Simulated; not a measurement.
# How the vibrations of WSe₃ change with volume

Method: DFT PBEsol, scalar-relativistic, plane waves, PAW. Settings: 420 eV plane-wave cutoff, Γ-centred 10×10×10 mesh, Fermi-Dirac smearing of 0.15 eV. No spin polarisation. Phonons by linear response, acoustic sum rule imposed.

Relaxed structure:
Space group Pm-3m (No. 221). a = 4.891 Å, b = 4.891 Å, c = 4.891 Å, α = 90.00°, β = 90.00°, γ = 90.00°
```
atom site symmetry x y z
   W    1a m-3m  0.0000  0.0000  0.0000
  Se    3d    4/mm.m  0.0000  0.0000  0.5000
```

Its imaginary modes show that this cell, built by swapping an element in a database structure, isn't a minimum of the energy. In a metal, frequencies depend on the k mesh and the smearing, soft modes most. Spin–orbit coupling is left out, which matters for heavy elements. A semilocal functional can close a gap that the real compound has.

Cells at 0.98 and 1.02 times the equilibrium volume were relaxed in shape and atoms as far as symmetry leaves them free; γ = −d ln ν / d ln V, modes matched by rank.

Question: Give the optical frequencies at Γ (cm⁻¹) at the three volumes and the mode Grüneisen parameters.

Answer:
```json
{"0.98 V": "37i", "V": "42i", "1.02 V": "48i", "γ": "–", "degeneracy": "3"}
{"0.98 V": "39", "V": "42", "1.02 V": "44", "γ": "-2.87", "degeneracy": "3"}
{"0.98 V": "260", "V": "243", "1.02 V": "227", "γ": "3.33", "degeneracy": "3"}
```

i marks imaginary modes: the cell is unstable against these displacements at all three volumes, and γ isn't given for them.

Question: What pressures hold the two strained cells, and what bulk modulus follows?

Answer: 1.73 GPa at 0.98 V and -1.55 GPa at 1.02 V, so B = −dP/d ln V ≈ 82 GPa.

Wall-clock times, where recorded: PBEsol single point (2 runs, 4 atoms), 6.5 to 6.7 s each; PBEsol cell relaxation (4 atoms), 30 s; PBEsol phonon run (3 runs), 3.3 to 3.4 min each. They ran on 2 threads of Arm Neoverse V1. Launch command: `dft run input.yaml --threads 2 --pin off --max-ram 6144MiB --backend cpu --events-out ev --progress --plain --runs-dir out`. This isn't a like-for-like benchmark. The hosts were shared, and the program was a development build.
